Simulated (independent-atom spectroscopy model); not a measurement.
**Photoelectron survey of NbRu**

Material: NbRu, density 9.979 g/cm³ (from a cell in the Crystallography Open Database). Simulated without chemical shifts from Dirac-Slater cross sections, dipole angular factors and TPP-2M paths; analyser transmission is flat. The TPP-2M gap parameter is set to 0, which shortens the paths if the solid is an insulator. At this photon energy non-dipole terms are ignored and TPP-2M is extrapolated. Listed are full shells bound by more than 14 eV, with kinetic energy above 150 eV and area above 1 % of the strongest (a doublet is listed only if both partners pass the cuts on binding and kinetic energy, and then whole if its stronger partner passes 1 %); Auger lines and the 2s levels of N, O and F are left out, and shallow levels are bands in real solids.

Conditions: photon energy 2984.3 eV, 54.7° between source and analyser.

| binding energy (eV) | assignment | relative intensity |
| --- | --- | --- |
| 30.8 | Nb 4p3/2 | 5.4 |
| 32.6 | Nb 4p1/2 | 2.9 |
| 43.2 | Ru 4p3/2 | 7.7 |
| 46.3 | Ru 4p1/2 | 4.2 |
| 56.4 | Nb 4s | 3.7 |
| 75.0 | Ru 4s | 4.8 |
| 202.3 | Nb 3d5/2 | 15.4 |
| 205.0 | Nb 3d3/2 | 10.7 |
| 280.0 | Ru 3d5/2 | 24.3 |
| 284.2 | Ru 3d3/2 | 17.0 |
| 360.6 | Nb 3p3/2 | 36.2 |
| 376.1 | Nb 3p1/2 | 19.2 |
| 461.5 | Ru 3p3/2 | 45.6 |
| 466.6 | Nb 3s | 19.0 |
| 483.3 | Ru 3p1/2 | 24.1 |
| 586.1 | Ru 3s | 22.0 |
| 2371.0 | Nb 2p3/2 | 100.0 |
| 2465.0 | Nb 2p1/2 | 47.5 |
| 2698.0 | Nb 2s | 19.4 |
